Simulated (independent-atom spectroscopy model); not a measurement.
# X-ray fluorescence of BaPb₂C₂O₆F₂

Material: BaPb₂C₂O₆F₂, density 6.162 g/cm³ (from a DFT-relaxed cell). Calculated with the Sherman equation for a thick sample under monochromatic light: primary fluorescence only, ideal detector. Only a fixed set of main lines is modelled (Kα, Kβ; from Sc Lℓ, Lη, Lα, Lβ1-4,6,15, Lγ1-3; from Gd Mα and Mβ, which are rough), and Siegbahn partners within 80 eV are merged at their weighted mean. Lines under 1 keV or 0.3 % are left out.

Input settings:

```yaml
task: "xrf"
elements: ["Ba", "Pb", "C", "O", "F"]
counts: [1, 2, 2, 6, 2]
density: 6.162   # g/cm^3
photon_energy: 17.479   # keV
incidence_angle: 90   # deg
take_off_angle: 30   # deg
```

Conditions: 17.479 keV photons, incidence 90°, take-off 30° from the surface.

| energy (keV) | assignment | relative intensity | depth (μm) |
| --- | --- | --- | --- |
| 2.347 | Pb Mα1,2 | 2.4 | 0.84 |
| 2.444 | Pb Mβ | 1.5 | 0.92 |
| 4.465 | Ba Lα1,2 | 0.66 | 1.2 |
| 4.827 | Ba Lβ1 | 0.46 | 1.4 |
| 9.184 | Pb Lℓ | 4.5 | 4.5 |
| 10.450 | Pb Lα2 | 11.2 | 5.8 |
| 10.551 | Pb Lα1 | 100.0 | 5.9 |
| 11.349 | Pb Lη | 1.9 | 6.7 |
| 12.142 | Pb Lβ6 | 1.8 | 7.5 |
| 12.307 | Pb Lβ4 | 6.8 | 7.6 |
| 12.614 | Pb Lβ1 | 85.3 | 7.9 |
| 12.620 | Pb Lβ2,15 | 29.0 | 7.9 |
| 12.794 | Pb Lβ3 | 7.9 | 8.1 |
| 14.765 | Pb Lγ1 | 14.7 | 6.7 |
| 15.097 | Pb Lγ2 | 1.6 | 7.0 |
| 15.216 | Pb Lγ3 | 1.6 | 5.9 |

The depth is the 1/e sampling depth of each line in this geometry.

Q: How do the shares of the listed intensity compare with the atomic fractions?

A: Pb: 99.6 % of the intensity, 15.4 % of the atoms; Ba: 0.4 % of the intensity, 7.7 % of the atoms. Excitation, fluorescence yield and absorption in the matrix differ from line to line. No peak is listed for C, O, F (not excited, outside the range or under the cut).
